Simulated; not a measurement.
```yaml
crystal:
  lattice:
    - [4.6378081767, 0.0, 0.0]
    - [-2.3189040883, 4.0164596989, 0.0]
    - [0.0, 0.0, 5.0216427502]
  atoms:
    - { symbol: Ra, position: [0.0, 0.0, 0.0] }
    - { symbol: Os, position: [0.3333333333, 0.6666666667, 0.5] }
    - { symbol: Os, position: [0.6666666667, 0.3333333333, 0.5] }
basis:
  ecutwfc: 600
  ecutrho_ratio: 5
kpoints:
  mp_grid: { grid: [6, 6, 4] }
hamiltonian:
  xc: pbesol
scf:
  occupations: { method: gaussian, width: 0.05 }
output:
  forces: true
  stress: true
  eigenvalues: true
```

Problem. What does this input ask for?

Solution. It asks for a single-point calculation of RaOs2 with PBEsol (scalar-relativistic), a cutoff of 600 eV (density cutoff 5 times that), a Γ-centred 6×6×4 mesh and Gaussian smearing of 0.05 eV, without spin polarisation. Forces, stress and eigenvalues are wanted.

Problem. How large is the problem?

Solution. 52 valence electrons, 3117 plane waves at Γ, 24 symmetry operations and 21 irreducible k-points; it took 9 SCF iterations in all.

This is a trial structure made by placing the elements on a prototype's sites, so it needn't be the stable form.

Cost: the PBEsol single point behind this (3 atoms in its input) needed 2.4 s on 4 threads (processor not recorded). The program was a development build.
